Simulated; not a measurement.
With the unnamed program at the r²SCAN level (PAW), HfO2 in the fluorite structure (Fm-3m) relaxes to a = 5.059 Å. Hf has 8 nearest neighbours from 2.19 Å (cubic); O has 4 nearest neighbours from 2.19 Å (tetrahedral). Against the elements it lies at -3.69 eV/atom, with no fitted shifts.

The Kohn–Sham gap is 4.30 eV (direct). The valence maximum lies at X and the conduction minimum at X (3 equivalent valleys). HSE06 on the same cell gives 5.41 eV. Gap from r²SCAN with spin–orbit coupling: 4.30 eV. Electrons at the band edge weigh 0.76, 0.76, 1.2 mₑ (principal values). The hole mass is 0.28, 2.9, 2.9 mₑ (principal values).

The bulk modulus is 271 GPa. The relaxed-ion elastic constants in GPa are C11 = 599, C12 = 107, C44 = 74.0. The elastic constants imply a Debye temperature near 508 K. Perturbation theory gives ε∞ = 4.91. Letting the ions move raises it to ε0 = 35.0. Born charges are Hf +5.51, O -2.75 e. The phonon dispersion is unstable, down to 180i cm⁻¹. Without the LO–TO term the highest mode at Γ lies at 593 cm⁻¹. Bader charges are Hf +2.77, O -1.39 e.

This is a known high-temperature phase of the composition, computed here at zero pressure and temperature. The r²SCAN relaxation kept the symmetry of its start. The run is not spin-polarised. The references are the lowest solids computed at this level, not always the standard phases (solids in place of the gases). Spin–orbit coupling is left out wherever it is not named.

Potentials: the earlier of the program's two PAW sets. The files were generated under PBE; for other functionals the program regenerates the frozen cores, and for LDA and PBEsol the local potential too.
